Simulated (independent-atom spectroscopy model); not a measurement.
**Electron backscattering and penetration of Sr₂FeCuSO₃**

Material: Sr₂FeCuSO₃, density 5.059 g/cm³ (from a DFT-relaxed cell). Monte Carlo simulation with 6000 electron tracks, free-atom Dirac elastic cross sections and the Joy-Luo stopping power; no straggling, secondaries or channelling.

Beam tilt 45° from the normal.

| beam (keV) | backscatter coefficient | mean exit energy / beam energy | depth holding 99 % of tracks (nm) | median deposition depth (nm) | radius holding 90 % of exits (nm) |
| --- | --- | --- | --- | --- | --- |
| 7 | 0.39 | 0.72 | 300 | 83 | 190 |
| 15 | 0.41 | 0.73 | 1000 | 290 | 650 |
| 50 | 0.40 | 0.73 | 7900 | 2300 | 4900 |

Run: 2.3 s of CPU time on 1 thread of Intel(R) Xeon(R) Processor @ 2.60GHz (shared host), peak memory 0.87 GiB.
